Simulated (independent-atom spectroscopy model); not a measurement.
**Angle-resolved photoemission from 0.74 nm Pd on Si**

Calculated: angle-resolved photoelectron peak ratio of a uniform film on a substrate, with effective attenuation lengths from TPP-2M inelastic mean free paths (nominal band gaps) corrected for elastic scattering by the single-scattering albedo, Dirac-Hartree-Slater cross sections, magic-angle geometry in the dipole approximation. Angles are from the surface normal. Film Pd (10.64 g/cm³) on Si (2.33 g/cm³), photon energy 5414.7 eV, peaks Pd 2p3/2 (film) and Si 1s (substrate).

Attenuation lengths: 2.27 nm for the film peak in the film, 3.44 nm for the substrate peak in the film and 6.42 nm in the substrate.

The ratio is R = R∞·[1 − exp(−d/(L_f cos θ))]/exp(−d/(L_s cos θ)), with L_f and L_s the first two lengths and R∞ = 2.037 the ratio of the bulk signals, which holds the third.

| emission angle (°) | film/substrate ratio |
| --- | --- |
| 0 | 0.702 |
| 10 | 0.713 |
| 20 | 0.750 |
| 30 | 0.818 |
| 40 | 0.934 |
| 45 | 1.02 |
| 50 | 1.13 |
| 55 | 1.28 |
